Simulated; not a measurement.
Be$_{3}$N$_{2}$ in space group P6_3/mmc (No. 194; Be on 4f, Be on 2b, N on 2a, N on 2c) at seven volumes, r²SCAN (plane waves, PAW), shape and atoms relaxed at each. One row is withheld.

```json
[
 {"V (Å³/atom)": "6.167", "P (GPa)": "?"},
 {"V (Å³/atom)": "6.371", "P (GPa)": "15.34"},
 {"V (Å³/atom)": "6.574", "P (GPa)": "7.14"},
 {"V (Å³/atom)": "6.777", "P (GPa)": "0.00"},
 {"V (Å³/atom)": "6.980", "P (GPa)": "-6.22"},
 {"V (Å³/atom)": "7.184", "P (GPa)": "-11.65"},
 {"V (Å³/atom)": "7.387", "P (GPa)": "-16.39"}
]
```

Fit the shown pressures and predict the withheld one.

Third-order Birch–Murnaghan: P = (3/2)B₀(x^(7/2) − x^(5/2))[1 + (3/4)(B′ − 4)(x − 1)] with x = (V₀/V)^(2/3). Least squares on the six rows gives V₀ = 6.777 Å³/atom, B₀ = 222.2 GPa, B′ = 3.60. At V = 6.167, x = 1.0649 and P = 24.82 GPa. The run itself gave 24.77 GPa.

The first step of the workflow began from a Materials Project structure, measured or hypothetical; the Crystallography Open Database copy checked does not list it. COD files the formula under space group No. 206. Whether it is the stable phase at ambient conditions was not checked. The cell was relaxed with r²SCAN under the symmetry of its start; its stability against distortions is not shown here.

Potentials: the later of the program's two PAW sets.
